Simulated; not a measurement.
TaNO:
```
TaNO
1.0
    4.95308     0.00000     0.00000
    0.00000     5.02311     0.00000
   -0.88358     0.00000     5.09637
Ta N O
4 4 4
Cartesian
  0.82473   2.27920   3.64670
  3.24477   2.74391   1.44967
  2.80299   4.79075   3.99786
  1.26652   0.23235   1.09851
  1.31939   3.73726   4.99694
  2.75012   1.28585   0.09943
  2.30833   1.22571   2.64761
  1.76118   3.79740   2.44875
  0.00388   1.64119   1.76521
  4.06562   3.38191   3.33116
  4.50741   4.15275   0.78298
 -0.43790   0.87036   4.31339
```

Cartesian axes are those of the cell as given.

Problem. Give the high-frequency dielectric tensor and the Born effective charge tensors of the independent atoms from DFPT, the unnamed program at the PBEsol level (PAW).

Solution. 
ε∞:
```
 7.96   0.00  -0.18
 0.00   9.84   0.00
-0.18   0.00   8.84
```
Z* of atom 1 (Ta), rows: field, columns: displacement, in e:
```
 6.07   0.53  -0.09
 0.34   7.12  -0.07
-0.04  -0.43   6.01
```
Z* of atom 5 (N), rows: field, columns: displacement, in e:
```
-2.40  -0.15   0.29
-0.43  -4.22  -0.38
 0.30  -0.71  -3.85
```
Z* of atom 9 (O), rows: field, columns: displacement, in e:
```
-3.66   1.51  -0.20
 1.57  -2.90  -0.84
-0.26  -0.68  -2.16
```

Space group P2_1/c. The workflow started from a Materials Project entry (that database holds measured and hypothetical structures alike); the Crystallography Open Database files this formula in space group No. 14, but the cells were not matched. Its standing as an ambient phase is unchecked. The PBEsol relaxation kept the symmetry of its start; its stability against distortions is not shown here. The run is not spin-polarised. Spin–orbit coupling is left out wherever it is not named.

Potentials: the later of the program's two PAW sets.
